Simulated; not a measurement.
**TaP: computed property card**

TaP:
```cif
data_P2Ta2
_chemical_formula_sum 'Ta2 P2'
_space_group_name_H-M_alt 'P 1'
_space_group_IT_number 1
_cell_length_a 6.16317
_cell_length_b 6.16317
_cell_length_c 6.16317
_cell_angle_alpha 148.718
_cell_angle_beta 148.718
_cell_angle_gamma 44.826
loop_
_space_group_symop_operation_xyz
  'x, y, z'
loop_
_atom_site_label
_atom_site_type_symbol
_atom_site_fract_x
_atom_site_fract_y
_atom_site_fract_z
_atom_site_occupancy
Ta1 Ta 0.99961 0.49961 0.50000 1
Ta2 Ta 0.24961 0.24961 0.00000 1
P1 P 0.41639 0.91639 0.50000 1
P2 P 0.66639 0.66639 0.00000 1
```

Space group I4_1md (No. 109); conventional cell a = b = 3.323 Å, c = 11.395 Å, α = β = γ = 90.00°.

Method: r²SCAN (plane waves, PAW). Structure relaxed to zero pressure with the same functional. Other levels are named where they apply.

Cell and energy:

- Volume per atom = 15.73 Å³
- Density = 11.18 g/cm³
- Formation energy from the elements (no fitted shifts) = -1.03 eV/atom

Electronic structure:

- Electronic character = no gap, with almost no states at the Fermi level (zero-gap or semimetallic)
- Density of states at the Fermi level = 0.02 states/eV per atom (mean over ±0.08 eV)

The workflow started from a Materials Project entry (that database holds measured and hypothetical structures alike); the Crystallography Open Database copy checked does not list it. COD files the formula under space group No. 141, so this cell is another polymorph or a model. Its standing as an ambient phase is unchecked. Symmetry was held in the r²SCAN relaxation; whether a distortion lowers the energy is not shown. The run is not spin-polarised. A small band overlap can be real or an error of a semilocal functional. The references are the lowest solids computed at this level, not always the standard phases. Spin–orbit coupling is left out wherever it is not named.

Potentials: the later of the program's two PAW sets.
